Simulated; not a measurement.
TiAl (CsCl type, space group No. 221) at seven volumes, DFT-LDA with PAW potentials, scaled uniformly. One row is withheld.

| V (Å³/atom) | P (GPa) |
|---|---|
| 13.880 | 14.23 |
| 14.337 | 8.76 |
| 14.795 | 4.05 |
| 15.252 | -0.01 |
| 15.710 | -3.50 |
| 16.167 | ? |
| 16.625 | -9.10 |

### Question
Fit the shown pressures and predict the withheld one.

### Answer
P = (3/2)B₀(x^(7/2) − x^(5/2))[1 + (3/4)(B′ − 4)(x − 1)] with x = (V₀/V)^(2/3). Least squares on the six rows gives V₀ = 15.252 Å³/atom, B₀ = 125 GPa, B′ = 3.97. At V = 16.167, x = 0.9619 and P = -6.49 GPa. The run itself gave -6.51 GPa.

Space group Pm-3m (CsCl type). The first step of the workflow began from a Materials Project structure, measured or hypothetical; the Crystallography Open Database copy checked does not list it. With Ti and Al taken as one species the cell has the higher symmetry Im-3m, so it may be an ordered model of a mixed-site phase. It is not the phase usual at ambient conditions (space group No. 123). Symmetry was held in the LDA relaxation. At this level the phase is mechanically unstable. No spin polarisation was allowed.

Potentials: the later of the program's two PAW sets.
